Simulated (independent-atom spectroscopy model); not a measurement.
# X-ray fluorescence of NaBiW₂O₈

Material: NaBiW₂O₈, density 7.246 g/cm³ (from a DFT-relaxed cell). Calculated with the Sherman equation for a thick sample under monochromatic light: primary fluorescence only, ideal detector. Only a fixed set of main lines is modelled (Kα, Kβ; from Sc Lℓ, Lη, Lα, Lβ1-4,6,15, Lγ1-3; from Gd Mα and Mβ, which are rough), and Siegbahn partners within 80 eV are merged at their weighted mean. Lines under 1 keV or 0.3 % are left out.

Conditions: 20.216 keV photons, incidence 90°, take-off 30° from the surface.

```
energy (keV)  assignment  relative intensity  depth (μm)
       1.773     W Mα1,2                 1.9        0.51
       1.834        W Mβ                0.55        0.43
       2.422    Bi Mα1,2                 1.5        0.38
       2.525       Bi Mβ                0.96        0.42
       7.387        W Lℓ                 3.3         3.1
       8.391     W Lα1,2                91.4         4.1
       8.724        W Lη                 1.8         4.4
       9.419       Bi Lℓ                 7.3         5.2
       9.525       W Lβ4                11.2         5.3
       9.612       W Lβ6                 1.3         5.4
       9.672       W Lβ1                82.8         5.5
       9.819       W Lβ3                14.9         5.6
       9.960    W Lβ2,15                22.8         5.8
      10.731      Bi Lα2                11.1         4.2
      10.839      Bi Lα1               100.0         4.2
      11.285       W Lγ1                13.0         4.6
      11.646     W Lγ2,3                 4.9         4.0
      11.712       Bi Lη                 1.7         4.1
      12.480      Bi Lβ6                 1.5         4.2
      12.691      Bi Lβ4                 6.0         4.4
      12.976   Bi Lβ2,15                23.3         4.6
      13.024      Bi Lβ1                69.4         4.6
      13.211      Bi Lβ3                 6.9         4.7
      15.248      Bi Lγ1                16.7         5.4
      15.582      Bi Lγ2                 2.0         5.6
      15.709      Bi Lγ3                 2.4         5.7
```

The depth is the 1/e sampling depth of each line in this geometry.

Problem. How do the shares of the listed intensity compare with the atomic fractions?

Solution. Bi: 50.1 % of the intensity, 8.3 % of the atoms; W: 49.9 % of the intensity, 16.7 % of the atoms. Excitation, fluorescence yield and absorption in the matrix differ from line to line. No peak is listed for Na, O (not excited, outside the range or under the cut).
